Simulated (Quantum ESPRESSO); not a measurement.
```xyz
6
Lattice="4.3337 0.0000 0.0000 0.0000 4.3337 0.0000 0.0000 0.0000 6.9277" Properties=species:S:1:pos:R:3 pbc="T T T"
Ba     0.0000     2.1668     5.4598
Ba     2.1668     0.0000     1.6265
H      2.1668     2.1668     0.0062
H      0.0000     0.0000     0.0062
F      2.1668     0.0000     4.3577
Cl     0.0000     2.1668     2.3990
```
The cell was made here from a computed Materials Project entry: one of 2 Cl replaced by F, cell and atoms relaxed (PBE without dispersion, pw.x of a modified build of Quantum ESPRESSO, symmetry kept). The parent is BaHCl in P4/nmm; whether this form has been observed was not checked. The swapped cell is a model, not a known phase. Stability against distortions was not tested.

A lattice sum over point charges, one formal value an element (Ba +2, H -1, Cl -1, F -1), with no Sternheimer factor, costs far less than a self-consistent run. Taken along the main axis of each site's self-consistent tensor, it gives:

```
site          V along that axis, point charges (a.u.)
------------  ---------------------------------------
Ba1 (atom 1)                                   -0.001
Ba2 (atom 2)                                   -0.004
F (atom 5)                                      0.005
Cl (atom 6)                                    -0.007
```

How do the values of PBE PAW (JTH datasets; density from pw.x of Quantum ESPRESSO, gradients reconstructed from it by a script) compare?


```json
[
 {"site": "Ba1", "Vzz, PAW (a.u.)": "-0.420", "PAW over point charges": "–"},
 {"site": "Ba2", "Vzz, PAW (a.u.)": "-0.468", "PAW over point charges": "100"},
 {"site": "F", "Vzz, PAW (a.u.)": "-0.071", "PAW over point charges": "-13"},
 {"site": "Cl", "Vzz, PAW (a.u.)": "-0.121", "PAW over point charges": "17"}
]
```
Along that axis the sign differs on F.  Cores are frozen. Against all-electron runs on small test molecules, this scheme's |Vzz| missed by −6 to +4 % (−29 % in KF) on F, −3 to −9 % on Cl. Ba had no test against all-electron runs. Spin–orbit coupling is left out, a limit on Ba.
